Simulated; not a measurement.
Input file for the unnamed code:

Unnamed-code input:
```yaml
crystal:
  lattice:
    - [0.0, 2.025, 2.025]
    - [2.025, 0.0, 2.025]
    - [2.025, 2.025, 0.0]
  atoms:
    - { symbol: Si, position: [0.0, 0.0, 0.0] }
    - { symbol: C, position: [0.5, 0.5, 0.5] }
kpoints:
  mp_grid: { grid: [10, 10, 10] }
basis: { xc_grid: 2 }
hamiltonian:
  xc: pbe
  pseudopotentials: { paw: { folder: ./paw }, kind: paw }
scf:
  occupations: { method: gaussian, width: 0.05 }
relax:
  f_tol: 0.02
  max_steps: 150
  cell: {}
output: { eigenvalues: true }
```

Output (shortened):

```
Relaxation: its limit of steps is 150 (relax.max_steps)
Pseudopotentials: kind: paw
Pseudopotential: Si, paw, valence charge 4
Pseudopotential: C, paw, valence charge 4
Functional definition: PBE
Crystal: 2 atoms, lattice volume = 16.608 Å³
Basis set: ecut = 420 eV, 331 PW (Γ), exchange–correlation on 40×40×40 points (8 copies of the dense FFT grid, shifted against one another)
Bands: 8, of which v1, the nominal top of the filled ones, is band 4 counted from 1 (3 counted from 0)
Symmetry: 48 space group operations
Space group: Fm-3m (ITA 225), of the structure as read, at distance tolerance 2.6e-5 Å
k-points: 47 of 1000
Initial density: superposition of atomic densities (chi_scale 0.1, normalization cell, long waves kept (reshape's long-wave potential 0.00 eV rms))
Initial wavefunctions: pseudopotential atomic-orbital guess
Eigensolver: davidson
Functional: x = pbe(κ = 0.804, μ = 0.2195149727645171), c = pbe(β = 0.06672455060314922)
all-band conjugate gradients solve this SCF's bands
SCF 1 converged in 8 iterations: F = -885.686682 eV  dr2 = 3.44e-10
relax step   1: F+E_penalty+E_count = -885.68668243 eV  Δ(F+E_penalty+E_count) = +0.000e0 eV  max|allowed force component| = 0.0 eV/Å  Δτ_max = 0.0000 Å  P = +1.254 GPa  Ω = 16.608 Å³  (8 SCF iters, dr2 threshold 1.00e-7 eV, accepted)
density extrapolation: transplant  |δρ|_rms = 6.743e-2 e/Å³  SAD shift = 1.156e-3 e/Å³
Crystal: 2 atoms, lattice volume = 16.645 Å³
Initial density: handed on by an earlier stage of this run
Initial wavefunctions: those handed on with the density
SCF 2 converged in 6 iterations: F = -885.686881 eV  dr2 = 8.16e-15
relax step   2: F+E_penalty+E_count = -885.68688076 eV  Δ(F+E_penalty+E_count) = -1.983e-4 eV  max|allowed force component| = 0.0 eV/Å  Δτ_max = 0.0000 Å  P = +0.793 GPa  Ω = 16.645 Å³  energy of the carried Pulay correction = -3.911e-5 eV  (6 SCF iters, dr2 …
density extrapolation: transplant  |δρ|_rms = 6.714e-2 e/Å³  SAD shift = 1.984e-3 e/Å³
Crystal: 2 atoms, lattice volume = 16.709 Å³
SCF 3 converged in 6 iterations: F = -885.686983 eV  dr2 = 1.03e-14
relax step   3: F+E_penalty+E_count = -885.68698346 eV  Δ(F+E_penalty+E_count) = -1.027e-4 eV  max|allowed force component| = 0.0 eV/Å  Δτ_max = 0.0000 Å  P = +0.067 GPa  Ω = 16.709 Å³  energy of the carried Pulay correction = -1.064e-4 eV  (6 SCF iters, dr2 …
density extrapolation: transplant  |δρ|_rms = 6.660e-2 e/Å³  SAD shift = 1.838e-4 e/Å³
Crystal: 2 atoms, lattice volume = 16.715 Å³
SCF 4 converged in 7 iterations: F = -885.686979 eV  dr2 = 8.09e-17
relax step   4: F+E_penalty+E_count = -885.68697853 eV  Δ(F+E_penalty+E_count) = +4.931e-6 eV  max|allowed force component| = 0.0 eV/Å  Δτ_max = 0.0000 Å  P = +0.003 GPa  Ω = 16.715 Å³  energy of the carried Pulay correction = -1.127e-4 eV  (7 SCF iters, dr2 …
Crystal: 2 atoms, lattice volume = 16.715 Å³
Initial wavefunctions: pseudopotential atomic-orbital guess (no wavefunctions were taken with the density)
SCF 5 converged in 7 iterations: F = -885.687075 eV  dr2 = 6.06e-19
relax step   5: F+E_penalty+E_count = -885.68707490 eV  Δ(F+E_penalty+E_count) = -9.637e-5 eV  max|allowed force component| = 0.0 eV/Å  Δτ_max = 0.0000 Å  P = +0.016 GPa  Ω = 16.715 Å³  stress off target by 1.56e-2 GPa  SCF on the basis re-selected at this …
SCF converged after 7 iterations
Stability not checked: this state was not tested for a lower state beside it, because too few of the mixer's solves of this state at the end of the SCF gave a …
Free energy (F): -885.687075 eV
Harris-Foulkes:  -885.687075 eV  (|F-HF|=3.41e-13)
Internal energy: -885.685833 eV  (E = F + TS)
E sigma→0 (E₀):  -885.686454 eV
Entropy (-TS):   -0.001242 eV (-0.621 meV/atom)
Fermi energy:    13.906246 eV
--- Per-component energies (eV) ---
  E_band       = 54.263177
  E_kinetic    = 136.579252
  E_local      = -44.711198  (includes V_loc(G=0)·N_el)
  E_nonlocal   = 43.234875
  E_hartree    = 19.207295
  E_xc         = -106.520743
  E_vxc        = -110.062554  (∫ρ·V_xc dr)
  E_paw        = -611.356165  (= ΣΔE_a)
  E_vpaw       = -9.191837  (= ΣTr[D̂ρ^β])
  E_aug_tail   = 0.000049  (compensation charges beyond the density's cutoff)
  E_ewald      = -322.119198
  E_smearing   = -0.001242  (= −TS)
  E_closure    = 0.000000  (closes the sum)
  Σ components = -885.687075   (vs F -885.687075, Δ=0.00e0)
--- Forces (eV/Å), atoms counted from 1 ---
  atom   1  Si     0.00000000     0.00000000     0.00000000
  atom   2  C      0.00000000     0.00000000     0.00000000
  max |Σ_I F_I| component: 0.0 eV/Å
--- Stress (GPa, compression-positive) ---
        0.015595       0.000000       0.000000
        0.000000       0.015595       0.000000
        0.000000       0.000000       0.015595
  P = ⅓ Tr σ = 0.0156 GPa (0.156 kbar)
  The stress holds the Pulay correction. Without it, at fixed plane waves, as pw.x and ABINIT print it: P = -0.1542 GPa
  The stress includes an estimate of the error left by incomplete SCF convergence (largest component  0.0000 GPa; it does not cover the PAW one-centre terms).
--- Band table (eV; the first three rows and the last of 47) ---
  k-point 0: bands = ["-4.3896", "13.9805", "13.9805", "13.9805", "21.3104", "22.9268", "22.9268", "22.9268"]
  k-point 1: bands = ["-4.1479", "12.7089", "13.8375", "13.8375", "21.5281", "22.8489", "23.2460", "23.2460"]
  k-point 2: bands = ["-3.4269", "10.0172", "13.5205", "13.5205", "20.8611", "22.1053", "22.1053", "24.0185"]
  k-point 46: bands = ["3.0803", "5.4690", "6.9201", "7.1016", "17.7554", "21.7467", "22.7443", "25.6877"]
  band table: 8 of 8 bands, residual norms ≤ 1.0e-3 eV
--- Relaxed structure (4 steps of the walk, 4 accepted, 1 SCFs on fresh bases) ---
  F+E_penalty+E_count = -885.68707490 eV   max|allowed force component| = 0.0 eV/Å   (the final SCF, on the basis selected at the relaxed cell)
to start a new deck from the relaxed geometry:
  cell:  # Å, volume = 16.7151 Å³
    - [0.0, 2.0293644403644815, 2.0293644403644815]
    - [2.0293644403644815, 0.0, 2.0293644403644815]
    - [2.0293644403644815, 2.0293644403644815, 0.0]
  atoms:
    - { symbol: Si, position: [0.0, 0.0, 0.0] }
    - { symbol: C, position: [0.5, 0.5, 0.5] }
```

Cost: about 3.0 core-seconds (a rough figure) on shared cores.

This is a known high-pressure phase of the composition, computed here at zero pressure and temperature. The PBE relaxation kept the symmetry of its start; whether a distortion lowers the energy is not shown. Its formation energy is positive at this level, so this rocksalt phase is at best metastable at zero pressure.

Potentials: the earlier of the program's two PAW sets.

The unnamed code is a plane-wave DFT program.
